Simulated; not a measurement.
C in space group Pn-3m (No. 224; C on 2a, C on 8e) under volume change, the unnamed program at the PBE level (PAW), atoms relaxed at each volume in a fixed cubic cell.

```
V (Å³/atom)  E − E(relaxed) (meV/atom)  P (GPa)  gap on the k-mesh (eV)
-----------  -------------------------  -------  ----------------------
10.293                            55.7    18.86                    4.26
10.632                            23.5    11.65                    4.24
10.971                             5.6     5.41                    4.21
11.311                             0.0     0.01                    4.19
11.650                             5.1    -4.67                    4.16
11.989                            19.3    -8.71                    4.13
12.328                            41.6   -12.19                    4.10
```

Question: What does a third-order Birch–Murnaghan fit give for V₀, B₀ and B′?

Answer: V₀ = 11.31 Å³/atom, B₀ = 167 GPa, B′ = 3.8.

Question: How does the gap respond to pressure near equilibrium?

Answer: dE_g/d ln V ≈ -0.9 eV, so dE_g/dP = −(dE_g/d ln V)/B₀ ≈ 5.2 meV/GPa (for the gap sampled on this mesh).

The start of the workflow was typed in or built on a structure type; neither database checked (COD, Materials Project) lists it. It is not the phase usual at ambient conditions (space group No. 194, 227). The PBE relaxation kept the symmetry of its start; its stability against distortions is not shown here.

Potentials: the earlier of the program's two PAW sets.
